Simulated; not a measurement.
WC:
```
WC
1.0
    0.00000     2.16150     2.16150
    2.16150     0.00000     2.16150
    2.16150     2.16150     0.00000
W C
1 1
Cartesian
  0.00000   0.00000   0.00000
  2.16150   2.16150   2.16150
```

Relaxed with LDA. Special points in fractions of this cell's reciprocal vectors: Γ (0.000, 0.000, 0.000); X (0.500, 0.000, 0.500); U (0.625, 0.250, 0.625); K (0.375, 0.375, 0.750); L (0.500, 0.500, 0.500); W (0.500, 0.250, 0.750).

### Question
List the band energies nearest the Fermi level at these points for plane-wave PAW LDA.

### Answer
In eV from the Fermi level; about four levels below and three above (degenerate sets whole), none deeper than 8.9 eV; … stands for higher levels left out; points with the same levels are listed once.

```tsv
k	below	above
Γ	-2.97 -2.97 -2.97 -1.16 -1.16 -1.16 -1.07 -1.07	…
X	-6.14 -5.66 -2.56 -2.56	0.86 2.37 2.37
U	-7.24 -6.07 -5.09 -1.81	1.47 2.62 5.08
L	-6.93 -6.93	1.05 1.05 2.42
W	-6.60 -6.27 -6.27	0.46 0.46 2.38
```

Space group Fm-3m (rock salt). The workflow started from a Materials Project entry (that database holds measured and hypothetical structures alike); the Crystallography Open Database copy checked does not list it. It is not the phase usual at ambient conditions (space group No. 187). The LDA relaxation kept the symmetry of its start; whether a distortion lowers the energy is not shown. No spin polarisation was allowed. Its formation energy is positive at this level, so the cell may be metastable or incomplete. Scalar-relativistic: spin–orbit coupling is off unless named, which matters more the heavier the elements.

Potentials: the earlier of the program's two PAW sets. The files were generated under PBE; for other functionals the program regenerates the frozen cores, and for LDA and PBEsol the local potential too.
